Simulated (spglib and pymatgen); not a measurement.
## NaYS2: a form to analyse

Data:

```yaml
crystal:
  lattice:
    - [1.98776, 1.14763, 6.60086]
    - [-1.98776, 1.14763, 6.60086]
    - [0.00000, -2.29527, 6.60086]
  atoms:
    - { symbol: Na, position: [0.00000, 0.00000, 0.00000] }
    - { symbol: Y, position: [0.50000, 0.50000, 0.50000] }
    - { symbol: S, position: [0.24292, 0.24292, 0.24292] }
    - { symbol: S, position: [0.75708, 0.75708, 0.75708] }
```

Q: Reduce this cell to its standard setting and name the space group.

A: Trigonal, point group -3m, Pearson symbol hR4; the primitive cell holds 4 atoms. Sites, in one of the equivalent choices of origin:

Space group R-3m, hexagonal axes (No. 166); a = b = 3.976 Å, c = 19.803 Å, α = β = 90.00°, γ = 120.00°

| atom | site | symmetry | x | y | z |
|---|---|---|---|---|---|
| Na | 3a | -3m | 0.0000 | 0.0000 | 0.0000 |
| Y | 3b | -3m | 0.0000 | 0.0000 | 0.5000 |
| S | 6c | 3m | 0.0000 | 0.0000 | 0.2429 |

The structure is the DFT-relaxed one (GGA, GGA+U or r2SCAN) of Materials Project entry mp-10226. (spglib and pymatgen; tolerance 0.01 Å.)
